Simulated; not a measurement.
Problem. Each is relaxed and computed with plane-wave PAW PBE. Which is the only one with a gap?
A. Ta2C, P4/nmm (Ta on 2a, Ta on 2c, C on 2c)
B. SnC, wurtzite
C. SiSnGeC, R3m (C on 3a, Si on 3a, Ge on 3a, Sn on 3a)
D. SiSn, CsCl type

Solution. B, SnC, wurtzite. SnC: gap 0.80 eV (direct); SiSnGeC: metal; SiSn: metal; Ta2C: metal. Constructed cells (a structure type filled with these elements, in neither database checked): SiSn, CsCl type; Ta2C, P4/nmm (Ta on 2a, Ta on 2c, C on 2c). Typed or built starts, not in the databases checked: SnC, wurtzite; SiSnGeC, R3m (C on 3a, Si on 3a, Ge on 3a, Sn on 3a). All cells were relaxed under the symmetry of their starts (and spin orders); stability against distortions was not tested throughout. Rows with no word on spin ran without spin polarisation. Spin–orbit coupling is left out wherever it is not named.

Potentials: the earlier of the program's two PAW sets.
